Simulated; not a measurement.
Name crystals whose computed values (PBEsol in a plane-wave PAW code) fall in these windows: G_Hill (GPa) 8.0 to 10; B₀ by P(V) fit (GPa) 10 to 15.



| crystal | G_Hill (GPa) | B₀ by P(V) fit (GPa) |
|---|---|---|
| RbH, rock salt | 9.1 | 12.4 |
Others may fit too.

Standing as an ambient phase not checked: RbH, rock salt. The cell was relaxed under the symmetry of its start. Scalar-relativistic: spin–orbit coupling is off unless named, which matters more the heavier the elements.

Potentials: the later of the program's two PAW sets.
